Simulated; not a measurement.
Relaxed-ion elastic tensor of P (diamond, space group No. 227) in GPa (Voigt order), DFT-PBEsol with PAW potentials; density 2.64 g/cm³, 19.48 Å³ per atom.

```csv
,1,2,3,4,5,6
1,0.2,72.5,72.5,0.0,0.0,0.0
2,72.5,0.2,72.5,0.0,0.0,0.0
3,72.5,72.5,0.2,0.0,0.0,0.0
4,0.0,0.0,0.0,-64.2,0.0,0.0
5,0.0,0.0,0.0,0.0,-64.2,0.0
6,0.0,0.0,0.0,0.0,0.0,-64.2
```

Q: Is the crystal mechanically stable?

A: No: the smallest eigenvalue of C is -72.3 GPa.

Space group Fd-3m (diamond). The start of the workflow was typed in or built on a structure type; neither database checked (COD, Materials Project) lists it. It is not the phase usual at ambient conditions (space group No. 64). Symmetry was held in the PBEsol relaxation. At this level the phase is mechanically unstable. As this level gives no gap, shear constants depend on the k-mesh and smearing (Fermi–Dirac, 0.1 eV here).

Potentials: the earlier of the program's two PAW sets. The files were generated under PBE; for other functionals the program regenerates the frozen cores, and for LDA and PBEsol the local potential too.
